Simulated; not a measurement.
A relaxation computed with an electronic-structure code, from input to last step.

```yaml
crystal:
  lattice:
    - [2.0063316704, -5.1215814362, 0.0]
    - [2.0063316704, 5.1215814362, 0.0]
    - [0.0, 0.0, 3.8850033228]
  atoms:
    - { symbol: Sc, position: [0.8603340472, 0.1396659528, 0.75] }
    - { symbol: Sc, position: [0.1396659528, 0.8603340472, 0.25] }
    - { symbol: Ga, position: [0.5810204372, 0.4189795628, 0.75] }
    - { symbol: Ga, position: [0.4189795628, 0.5810204372, 0.25] }
basis:
  ecutwfc: 420
kpoints:
  mp_grid: { grid: [12, 12, 12] }
hamiltonian:
  xc: pbesol
scf:
  occupations: { method: gaussian, width: 0.1 }
output:
  forces: true
  stress: true
  eigenvalues: true
relax:
  adjacent_minimum: "off"
  f_tol: 0.01
  max_steps: 30
  cell: { stress_tol: 0.1, fix: [volume] }
```

```bash
dft run input.yaml --threads 1 --pin off --max-ram 2560MiB --backend cpu --events-out ev --progress --plain --runs-dir out
```

The calculation used an electronic-structure code, DFT PBEsol, scalar-relativistic, plane waves, PAW.

The volume is held at 1.03 times that of the relaxed cell.

Of 4 frames 3 are shown, positions in Å and forces in eV/Å; the SCF threshold varies from step to step. Steps run on the plane waves of an earlier cell, with a Pulay correction in the pressure. The basis is chosen afresh for the last frame, the zero of the energies, and at times for earlier ones too; energy and pressure can step there, also at an unchanged geometry. Where two frames share a geometry here, they differ by under 2 meV/atom and 0.3 GPa.

```xyz
4
Lattice="2.0063 -5.1216 0.0000 2.0063 5.1216 0.0000 0.0000 0.0000 3.8850" Properties=species:S:1:pos:R:3:forces:R:3 pbc="T T T" step=1 free_energy_over_end_meV_per_atom=0.19 pressure_GPa=-2.38
Sc    2.0063   -3.6910    2.9138    0.0000   -0.0455    0.0000
Sc    2.0063    3.6910    0.9713    0.0000    0.0455    0.0000
Ga    2.0063   -0.8299    2.9138    0.0000    0.0376    0.0000
Ga    2.0063    0.8299    0.9713    0.0000   -0.0376    0.0000
4
Lattice="2.0129 -5.1074 0.0000 2.0129 5.1074 0.0000 0.0000 0.0000 3.8831" Properties=species:S:1:pos:R:3:forces:R:3 pbc="T T T" step=2 free_energy_over_end_meV_per_atom=0.12 pressure_GPa=-2.24
Sc    2.0129   -3.6993    2.9123    0.0000    0.0483    0.0000
Sc    2.0129    3.6993    0.9708    0.0000   -0.0483    0.0000
Ga    2.0129   -0.8278    2.9123    0.0000   -0.0028    0.0000
Ga    2.0129    0.8278    0.9708    0.0000    0.0028    0.0000
4
Lattice="2.0132 -5.1123 0.0000 2.0132 5.1123 0.0000 0.0000 0.0000 3.8789" Properties=species:S:1:pos:R:3:forces:R:3 pbc="T T T" step=4 free_energy_over_end_meV_per_atom=0.00 pressure_GPa=-2.29
Sc    2.0132   -3.6942    2.9091    0.0000    0.0022    0.0000
Sc    2.0132    3.6942    0.9697    0.0000   -0.0022    0.0000
Ga    2.0132   -0.8269    2.9091    0.0000   -0.0057    0.0000
Ga    2.0132    0.8269    0.9697    0.0000    0.0057    0.0000
```

It took 2.1 min on 1 thread of Arm Neoverse V2 (shared host), peak memory 0.78 GiB.